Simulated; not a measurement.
Phonons of a relaxed structure of Ta by density-functional perturbation theory (low response-accuracy setting, no LO–TO term) at Γ and zone-boundary points with q components 0 or ½ of the primitive reciprocal vectors. Calculation: PBE (plane waves to 420 eV, PAW, scalar-relativistic). Γ-centred k-mesh 20×20×20, Fermi–Dirac smearing 0.05 eV. The values are rounded to 5 cm⁻¹; in metals and narrow-gap cells they move by 10 % and more with mesh and smearing.

```
Ta
1.0
   -1.65987     1.65987     1.65987
    1.65987    -1.65987     1.65987
    1.65987     1.65987    -1.65987
Ta
1
Direct
  0.00000   0.00000   0.00000
```

Space group Im-3m (No. 229), bcc (W type).

```json
[
 {"q": "Γ", "wavenumbers (cm⁻¹; i marks imaginary)": "0 (×3)"},
 {"q": "N (½, 0, 0)", "wavenumbers (cm⁻¹; i marks imaginary)": "90, 135, 145"},
 {"q": "H (½, ½, ½)", "wavenumbers (cm⁻¹; i marks imaginary)": "160 (×3)"}
]
```

No instability shows at these points (nothing beyond 15i cm⁻¹, the threshold used here). Other wavevectors were not sampled, so this does not prove stability.

No spin polarisation in the result.
